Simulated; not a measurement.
Au:
```
Au
1.0
    2.74078     0.00000     0.00000
   -1.37039     2.37359     0.00000
    0.00000     0.00000    26.00000
Au
1
Direct
  0.00000   0.00000   0.50000
```
The layer is periodic in x and y and isolated along z.

Relaxed with PBE. Special points in fractions of this cell's reciprocal vectors: Γ (0.000, 0.000, 0.000); M (0.500, 0.000, 0.000); K (0.333, 0.333, 0.000).

List the band energies nearest the Fermi level at these points for plane-wave PAW PBE.

In eV from the Fermi level; about four levels below and three above (degenerate sets whole), none deeper than 8.9 eV; … stands for higher levels left out; points with the same levels are listed once.

```tsv
k	below	above
Γ	-3.71 -3.71 -3.06 -1.44 -1.44	1.35 …
M	-4.26 -2.04 -2.00 -0.46	2.13 5.25 …
K	-3.74 -3.74 -3.42 -3.42 -2.03	5.26 …
```

Space group P6/mmm (flat triangular-type). The layer was typed in or built on a layer type; whether it exists free-standing was not checked. It is flat by the symmetry kept. Symmetry was held in the PBE relaxation; whether a distortion lowers the energy is not shown. Scalar-relativistic: spin–orbit coupling is off unless named, which matters more the heavier the elements.

Potentials: the earlier of the program's two PAW sets.
